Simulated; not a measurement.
B:
```xyz
4
Lattice="4.0138 0.0000 0.0000 0.0000 4.0138 0.0000 0.0000 0.0000 26.0000" Properties=species:S:1:pos:R:3 pbc="T T F"
B      3.1827     2.0069    13.0000
B      0.8310     2.0069    13.0000
B      2.0069     3.1827    13.0000
B      2.0069     0.8310    13.0000
```
Free-standing layer in the xy plane with vacuum along z and no interaction between images.

Relaxed with r²SCAN+D4.

### Question
All from r²SCAN+D4 (plane waves, PAW), unless another level is named. Give the electronic character.

### Answer
metallic.

### Question
Give the work function.

### Answer
5.69 eV.

Space group P4/mmm. The layer was typed in or built on a layer type; whether it exists free-standing was not checked. It is flat by the symmetry kept. Symmetry was held in the r²SCAN+D4 relaxation; its stability against distortions is not shown here.

Potentials: the later of the program's two PAW sets.
